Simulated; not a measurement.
The end point of a relaxation of Ti. Space group P6₃/mmc (No. 194), hcp (Mg type). These are PBEsol (plane waves to 420 eV, PAW, scalar-relativistic) values and carry that method's errors.

```cif
data_Ti2
_chemical_formula_sum 'Ti2'
_space_group_name_H-M_alt 'P 1'
_space_group_IT_number 1
_cell_length_a 2.90040
_cell_length_b 2.90040
_cell_length_c 4.59020
_cell_angle_alpha 90.000
_cell_angle_beta 90.000
_cell_angle_gamma 120.000
loop_
_space_group_symop_operation_xyz
  'x, y, z'
loop_
_atom_site_label
_atom_site_type_symbol
_atom_site_fract_x
_atom_site_fract_y
_atom_site_fract_z
_atom_site_occupancy
Ti1 Ti 0.33333 0.66667 0.75000 1
Ti2 Ti 0.66667 0.33333 0.25000 1
```

* **Volume per atom**: 16.72 Å³
* **Band gap**: no gap (metallic)
* **Density of states at the Fermi level**: about 0.94 states/eV/atom (0.05 eV Fermi–Dirac broadening, 18×18×10 k-mesh)
* **Shortest distances**: Ti–Ti 2.84 Å
* **k-mesh**: 18×18×10

No spin polarisation in the result.

The run could not lose the symmetry of its start; a randomly shaken copy of 2 atoms returns to this structure.

All atoms sit on sites fixed by symmetry, so only the cell could relax.
